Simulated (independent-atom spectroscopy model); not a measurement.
## X-ray reflectivity of Al / Fe / Ta / Si / SrTiO₃

Simulated: specular X-ray reflectivity by Parratt recursion with Névot-Croce roughness and Henke factors; no beam divergence or background; θ is the grazing angle of incidence, not 2θ. Photon energy 8047.8 eV; layers from the top.

```
 layer  density (g/cm³)  thickness (nm)  roughness of its top (nm)
    Al             2.65            29.6                       0.42
    Fe             7.59            4.24                       0.72
    Ta            15.08            3.89                        0.3
    Si             2.17            16.3                       0.46
SrTiO₃             5.12       substrate                       0.66
```

(θ (°), log₁₀ R): (0.070, -0.01), (0.090, -0.01), (0.110, -0.01), (0.130, -0.01), (0.150, -0.01), (0.170, -0.02), (0.190, -0.02), (0.210, -0.03), (0.230, -0.05), (0.250, -0.16), (0.270, -0.68), (0.290, -0.14), (0.310, -0.15), (0.330, -0.29), (0.350, -0.42), (0.370, -0.38), (0.390, -0.37), (0.410, -0.43), (0.430, -0.56), (0.450, -0.66), (0.470, -0.62), (0.490, -0.63), (0.510, -0.75), (0.530, -1.02), (0.550, -1.31), (0.570, -1.37), (0.590, -1.35), (0.610, -1.42), (0.630, -1.63), (0.650, -1.87), (0.670, -1.78), (0.690, -1.58), (0.710, -1.55), (0.730, -1.70), (0.750, -1.90), (0.770, -1.90), (0.790, -1.81), (0.810, -1.80), (0.830, -1.90), (0.850, -2.07), (0.870, -2.19), (0.890, -2.12), (0.910, -1.99), (0.930, -1.94), (0.950, -2.03), (0.970, -2.26), (0.990, -2.51), (1.010, -2.59), (1.030, -2.59), (1.050, -2.68), (1.070, -2.87), (1.090, -3.19), (1.110, -3.67), (1.130, -3.80), (1.150, -3.45), (1.170, -3.40), (1.190, -3.78), (1.210, -6.27), (1.230, -3.86), (1.250, -3.47)

The reflectivity stays below one half from 0.35° on. Away from its ends the grid shows 8 minima deeper than 0.02 in log₁₀ R, and log₁₀ R is -3.5 at 1.25°.
